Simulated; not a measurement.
CoO: computed property card

CoO:
```yaml
crystal:
  lattice:
    - [2.92239, 0.00000, 0.00000]
    - [-1.46120, 2.53086, 0.00000]
    - [0.00000, 0.00000, 5.10780]
  atoms:
    - { symbol: Co, position: [0.00000, 0.00000, 0.00000] }
    - { symbol: Co, position: [0.00000, 0.00000, 0.50000] }
    - { symbol: O, position: [0.33333, 0.66667, 0.25000] }
    - { symbol: O, position: [0.66667, 0.33333, 0.75000] }
```
The run is spin-polarised; directions of the spins, atom by atom: ↑ ↓ 0 0.

Space group P6_3/mmc (No. 194), NiAs type; conventional cell a = b = 2.9224 Å, c = 5.1078 Å, α = β = 90.00°, γ = 120.00°.

Method: r²SCAN in a plane-wave PAW code. Structure relaxed to zero pressure with the same functional. Other levels are named where they apply.

### Cell and energy

| Item | Value |
|---|---|
| Volume per atom | 9.44 Å³ |
| Density | 6.59 g/cm³ |
| Formation energy from the elements (no fitted shifts) | -0.98 eV/atom |

### Electronic structure

| Quantity | Result |
|---|---|
| Band gap | 0.31 eV (indirect) |
| Valence-band maximum | at M |
| Conduction-band minimum | at A |
| Smallest direct gap on the standard path | 1.05 eV |
| Electron effective mass | 1.1, 1.3, 1.3 mₑ (principal values) |

### Magnetism

| Quantity | Result |
|---|---|
| Magnetic order | antiferromagnetic |
| Net moment | 0.00 μB per atom |

### Mechanics

| Quantity | Value |
|---|---|
| Bulk modulus (Birch–Murnaghan fit) | 193 GPa |
| Pressure derivative B′ | 4.3 |

### Charges

| Item | Result |
|---|---|
| Bader charges | Co +1.28, O -1.28 e |

The start of the workflow was typed in or built on a structure type; neither database checked (COD, Materials Project) lists it. It is not the phase usual at ambient conditions (space group No. 225). Symmetry was held in the r²SCAN relaxation, as lowered by the spin order; whether a distortion lowers the energy is not shown. Spin order of the final state: antiferromagnetic, chosen from 3 collinear starts compared on coarse meshes (ties went to the first, and starts can fall back to one state), not a proven ground state. Other orbital occupations within this spin state were not tried. No Hubbard U is applied. Point labels and valley counts follow the cell and symmetry of the run, lower than the named group. The references are the lowest solids computed at this level, not always the standard phases (solids in place of the gases).

Potentials: the later of the program's two PAW sets.
